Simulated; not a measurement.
K₃BrO (anti-perovskite, space group No. 221), r²SCAN (plane waves, PAW). The conduction-band minimum lies at Γ, with 1 equivalent valley. Second derivatives d²E/dk² of the lowest band at one valley (eV·Å²), along Cartesian directions:

```
direction  d²E/dk²
---------  -------
[100]        19.74
[010]        19.74
[001]        19.74
[110]        19.74
[101]        19.74
[011]        19.74
```

### Question
Find the principal effective masses, the density-of-states mass and the conductivity mass.

### Answer
Off-diagonal terms follow from H_xy = H[110] − (H_xx + H_yy)/2, and m*/mₑ = 7.620 eV·Å² over each eigenvalue: 0.39, 0.39, 0.39. One valley's DOS mass (m₁m₂m₃)^(1/3) = 0.39, conductivity mass 3/(Σ 1/mᵢ) = 0.39 mₑ.

### Question
What effective density of states Nc follows at 300 K for parabolic valleys?

### Answer
Nc = 2.509e19 × 1 × (0.39)^(3/2) ≈ 6.1e18 cm⁻³.

Space group Pm-3m (anti-perovskite). The first step of the workflow began from a Materials Project structure, measured or hypothetical; the Crystallography Open Database copy checked does not list it. Whether it is the stable phase at ambient conditions was not checked. Symmetry was held in the r²SCAN relaxation; its stability against distortions is not shown here. Spin–orbit coupling is left out wherever it is not named.

Potentials: the later of the program's two PAW sets.

Edges and masses are those of Kohn–Sham bands, whose gap is no quasiparticle gap.
